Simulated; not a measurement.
NaCuSe:
```yaml
crystal:
  lattice:
    - [4.05294, 0.00000, 0.00000]
    - [0.00000, 4.05294, 0.00000]
    - [0.00000, 0.00000, 6.82447]
  atoms:
    - { symbol: Na, position: [0.50000, 0.00000, 0.16204] }
    - { symbol: Na, position: [0.00000, 0.50000, 0.83796] }
    - { symbol: Cu, position: [0.00000, 0.00000, 0.50000] }
    - { symbol: Cu, position: [0.50000, 0.50000, 0.50000] }
    - { symbol: Se, position: [0.50000, 0.00000, 0.72284] }
    - { symbol: Se, position: [0.00000, 0.50000, 0.27716] }
```

Relaxed with r²SCAN. Special points in fractions of this cell's reciprocal vectors: Γ (0.000, 0.000, 0.000); X (0.000, 0.500, 0.000); M (0.500, 0.500, 0.000); Z (0.000, 0.000, 0.500); R (0.000, 0.500, 0.500); A (0.500, 0.500, 0.500).

Problem. List the band energies nearest the valence-band maximum at these points for plane-wave PAW r²SCAN.

Solution. In eV from the valence-band maximum; about four levels below and three above (degenerate sets whole), none deeper than 8.9 eV; points with the same levels are listed once.

| k | below | above |
|---|---|---|
| Γ | -1.32 -0.69 0.00 0.00 | 0.57 2.85 3.09 |
| X | -1.16 -1.16 -0.51 -0.51 | 3.37 3.37 4.50 4.50 |
| M | -1.86 -1.86 -1.85 -1.85 -1.20 -1.20 | 2.62 2.62 2.83 2.83 |
| Z | -1.45 -1.32 -0.16 -0.16 | 2.50 2.71 3.38 |
| R | -0.81 -0.81 -0.50 -0.50 | 1.91 1.91 4.81 4.81 |
| A | -1.85 -1.85 -1.15 -1.15 | 3.86 3.86 4.54 4.54 |

Space group P4/nmm. The first step of the workflow began from a Materials Project structure, measured or hypothetical; the Crystallography Open Database files this formula in space group No. 129, but the cells were not matched. Its standing as an ambient phase is unchecked. The cell was relaxed with r²SCAN under the symmetry of its start; whether a distortion lowers the energy is not shown. No spin polarisation was allowed. Spin–orbit coupling is left out wherever it is not named.

Potentials: the later of the program's two PAW sets.
